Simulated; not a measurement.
Data:

Relaxed Cu$_{3}$Au (Cu3Au type):

```xyz
8
Lattice="7.5610 0.0000 0.0000 3.7805 3.7805 0.0000 0.0000 0.0000 3.7805" Properties=species:S:1:pos:R:3 pbc="T T T"
Cu     7.5610     1.8903     1.8903
Cu     3.7805     1.8903     1.8903
Cu     1.8903     1.8903     0.0000
Cu     5.6708     1.8903     0.0000
Cu     1.8903     0.0000     1.8903
Cu     5.6708     0.0000     1.8903
Au     0.0000     0.0000     0.0000
Au     3.7805     0.0000     0.0000
```

The atoms are displaced by Q × the pattern below (from a DFPT mode at M = (0.5, 0.5, 0.0), largest move 1; Q in Å), at fixed cell. (q is in reciprocal vectors of the primitive cell; the cell shown is doubled to hold the pattern.)

```
atom       x       y      z
----  ------  ------  -----
Cu1    1.000   0.000  0.000
Cu2   -1.000   0.000  0.000
Cu5    0.000  -1.000  0.000
Cu6    0.000   1.000  0.000
```

Atoms not listed stay in place.

Method: PBE (plane waves to 420 eV, PAW, scalar-relativistic). k mesh 12×12×12 (Γ-centred), Fermi-Dirac smearing 0.05 eV. Energies are smeared free energies. With partly filled bands, energies and forces of such displacements shift with the k mesh and the smearing. Cu3Au is run without spin polarisation. Cu3Au was relaxed with its symmetry unable to fall. Spin-orbit coupling is left out, though Au is heavy. The zero of ΔE is the undisplaced structure.

The scan covers Q from -0.100 to 0.100 Å in 13 points.

Question: Which space group does the distorted structure have?

Answer: P4/mbm (No. 127), lowered from Pm-3m.

Question: What is the energy change at Q = 0.100 Å?

Answer: 30.1 meV/cell.

Question: What harmonic wavenumber does the curvature at Q = 0 give?

Answer: 80 cm⁻¹.

(For displaced atoms, the force is minus the slope of the energy, and its curvature is a force constant, which sets phonon frequencies.)
